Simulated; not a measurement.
## Cr₂CO₂ as a free-standing sheet: computed properties

Cr₂CO₂:
```yaml
crystal:
  lattice:
    - [2.68792, 0.00000, 0.00000]
    - [-1.34396, 2.32780, 0.00000]
    - [0.00000, 0.00000, 36.00000]
  atoms:
    - { symbol: O, position: [0.00000, 0.00000, 0.43313] }
    - { symbol: Cr, position: [0.66667, 0.33333, 0.46433] }
    - { symbol: C, position: [0.00000, 0.00000, 0.50000] }
    - { symbol: Cr, position: [0.33333, 0.66667, 0.53567] }
    - { symbol: O, position: [0.00000, 0.00000, 0.56687] }
```
Free-standing layer in the xy plane with vacuum along z and no interaction between images.

Method: PBE (plane waves, PAW). Lattice and atoms are relaxed at this level; other levels are named.

Structure:

| Item | Value |
|---|---|
| In-plane lattice | a = 2.688 Å |
| Distance between the outermost nuclei | 4.81 Å |

Electronic structure:

| Item | Value |
|---|---|
| Electronic character | metallic |
| Work function | 7.60 eV |

Phonons:

| Property | Result |
|---|---|
| Highest zone-centre frequency | 735 cm⁻¹ |
| Dynamical stability at Γ | no clearly imaginary mode |

Space group P-3m1 (M2XT2 MXene (hcp sites)-type). The layer was typed in or built on a layer type; whether it exists free-standing was not checked. Symmetry was held in the PBE relaxation. The workflow began spin-polarised and lost its moments. No Hubbard U is applied. The compound may be a true metal, but semilocal functionals without U, or a wrong spin order, can also close a gap. As this level gives no gap, phonon frequencies hold no LO–TO term and depend on the k-mesh and smearing (Fermi–Dirac, 0.1 eV here).

Potentials: the later of the program's two PAW sets.
